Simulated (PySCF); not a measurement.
# C3H3ClF2 (SMILES F[C@@H]1[C@H](F)[C@H]1Cl): values from several kinds of calculation

**Molecular properties.** Dipole moment: 1.30 D (CAM-B3LYP/def2-TZVP, PySCF) [1]. Dipole moment: 1.07 D (PBE/def2-TZVP, PySCF) [1]. Highest occupied level: -9.66 eV (CAM-B3LYP/def2-TZVP, PySCF) [1]. Highest occupied level: -6.79 eV (PBE/def2-TZVP, PySCF) [1]. Mean static polarisability: 45.6 bohr³ (CAM-B3LYP/def2-TZVP, PySCF) [1]. Mean static polarisability: 47.5 bohr³ (PBE/def2-TZVP, PySCF) [1]. Orbital gap: 10.75 eV (CAM-B3LYP/def2-TZVP, PySCF) [1]. Orbital gap: 5.61 eV (PBE/def2-TZVP, PySCF) [1].

[1] gas phase, geometry PBE0-D3(BJ)/def2-SVP.

Levels differ between rows, so values are not all on one footing.
